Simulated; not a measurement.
GaN (rock salt, Fm-3m) at seven volumes, DFT-PBE with PAW potentials, scaled uniformly. One row is withheld.

```tsv
V (Å³/atom)	P (GPa)
8.844	24.60
9.136	?
9.427	6.87
9.719	0.02
10.010	-5.77
10.302	-10.65
10.593	-14.75
```

Problem. Fit the shown pressures and predict the withheld one.

Solution. P = (3/2)B₀(x^(7/2) − x^(5/2))[1 + (3/4)(B′ − 4)(x − 1)] with x = (V₀/V)^(2/3). Least squares on the six rows gives V₀ = 9.720 Å³/atom, B₀ = 209 GPa, B′ = 4.64. At V = 9.136, x = 1.0422 and P = 14.96 GPa. The run itself gave 14.99 GPa.

This is a known high-pressure phase of the composition, computed here at zero pressure and temperature. Symmetry was held in the PBE relaxation; its stability against distortions is not shown here.

Potentials: the later of the program's two PAW sets.
